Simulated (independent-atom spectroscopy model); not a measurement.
Simulated ion backscattering from a thin film (Rutherford cross sections with L'Ecuyer screening, mean atomic weights, no energy loss or resonances); ideal resolution, and atoms about as light as the ion give no peak. Conditions: 3 MeV ⁷Li ions, scattering angle 170°.

Question: Which composition gives this spectrum?

```
energy (keV)  relative intensity
        1201                 6.0
        2009                13.8
        2106               100.0
        2316                32.0
```

In this model the signal per atom, relative to the largest, is 0.0932 for the peak at 1201, 0.432 for the peak at 2009, 0.521 for the peak at 2106, 1.00 for the peak at 2316.

A. Ga₂Ag₂PSe₁₂
B. GaAgP₂Se₆
C. Ga₂Ag₂PSe₈
D. Ga₂Ag₂PSe₄

Answer: B. Assignments: 1201 P, 2009 Ga, 2106 Se, 2316 Ag. Intensity over signal per atom gives P 6.0/0.0932 ≈ 64, Ga 13.8/0.432 ≈ 32, Se 100.0/0.521 ≈ 190, Ag 32.0/1.00 ≈ 32, in the ratio 2 : 1 : 6 : 1.
